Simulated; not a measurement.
The cell whose phonons are given is a generated cell of Co2Si: the first start was made by placing the elements on the sites of a structure type, and the end was not matched to a known phase here, so it may be hypothetical.

Phonons of a relaxed structure of Co2Si by density-functional perturbation theory (low response-accuracy setting, no LO–TO term) at Γ and zone-boundary points with q components 0 or ½ of the primitive reciprocal vectors. Method: PBE (plane waves to 420 eV, PAW, scalar-relativistic). Γ-centred k-mesh 12×12×12, Fermi–Dirac smearing 0.05 eV. The values are rounded to 5 cm⁻¹; in metals and narrow-gap cells they move by 10 % and more with mesh and smearing.

```
CELL_PARAMETERS angstrom
     -2.20549     2.20549     3.61083
      2.20549    -2.20549     3.61083
      2.20549     2.20549    -3.61083
ATOMIC_POSITIONS crystal
  Co 0.31918 0.31918 0.00000
  Co 0.43082 0.93082 0.50000
  Co 0.68082 0.68082 0.00000
  Co 0.06918 0.56918 0.50000
  Si 0.75000 0.25000 0.50000
  Si 0.00000 0.00000 0.00000
```

Space group I4₁/amd (No. 141).

```json
[
 {"q": "Γ", "wavenumbers (cm⁻¹; i marks imaginary)": "135i (×2), 130i (×2), 0 (×3), 180 (×2), 200, 205, 225, 335 (×2), 345, 350 (×2), 365"},
 {"q": "N (½, 0, 0)", "wavenumbers (cm⁻¹; i marks imaginary)": "125i, 95i, 85i, 75, 85, 125, 160, 175, 180 (×2), 195, 215, 310, 320, 335, 350 (×2), 365"},
 {"q": "X (½, ½, 0)", "wavenumbers (cm⁻¹; i marks imaginary)": "50 (×2), 105 (×2), 130 (×2), 175 (×2), 185 (×2), 220 (×2), 300 (×2), 330 (×2), 370 (×2)"},
 {"q": "M (½, ½, ½)", "wavenumbers (cm⁻¹; i marks imaginary)": "185i (×2), 105i (×2), 30 (×2), 105 (×2), 190 (×2), 220 (×2), 320 (×2), 350 (×2), 365 (×2)"}
]
```

Question: What do these wavenumbers say about the structure?

Answer: It is dynamically unstable: imaginary modes at Γ (135i cm⁻¹), N (½, 0, 0) (125i cm⁻¹), M (½, ½, ½) (185i cm⁻¹).

No spin polarisation in the result. A magnetic state may lie lower.
